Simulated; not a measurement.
A decomposition energy, worked out: ScGa4

Method: DFT PBE, scalar-relativistic, plane waves, PAW. Settings: cutoff 420 eV, Γ-centred meshes spaced at most about 0.3 Å⁻¹, and about 0.25 Å⁻¹ or finer for metals (2π included), Gaussian smearing. No spin polarisation.

Formation energies are uncorrected and refer to the elements' standard structures at the same level.

These are static total energies at zero pressure.

A trial structure of ScGa4 (reached from: 5-connected net of one element, guests in its cages; relaxed: space group P4/mmm (No. 123), a = 5.852 Å, c = 2.998 Å) has a formation energy of 0.030 eV/atom. At its composition the lowest mixture among the elements and 5 reference phases computed alike (others may be missing) consists of these:

| phase | source | ΔE_f (eV/atom) |
| --- | --- | --- |
| Ga (solid) | element | -0.001 |
| ScGa3 (Pm-3m) | COD | -0.498 |

The lowest database cell of Ga (-0.001) lies slightly below the reference, hence the non-zero entry.

Task: Write the balanced decomposition and find its energy per atom, per formula unit and per mole of formula units.

Result: Balancing Sc and Ga gives ScGa4 → Ga + ScGa3. The left side holds 5 atoms, and the products take 1/5 (Ga) and 4/5 (ScGa3) of them. The mixture therefore lies at 1/5 × (-0.001) + 4/5 × (-0.498) = -0.399 eV/atom. The reaction energy is -0.399 − (0.030) = -0.429 eV/atom. Times 5 atoms that is -2.145 eV per ScGa4, and times 96.485 it is -207 kJ per mole of ScGa4. Decomposition is downhill, so the trial structure is unstable against this mixture.
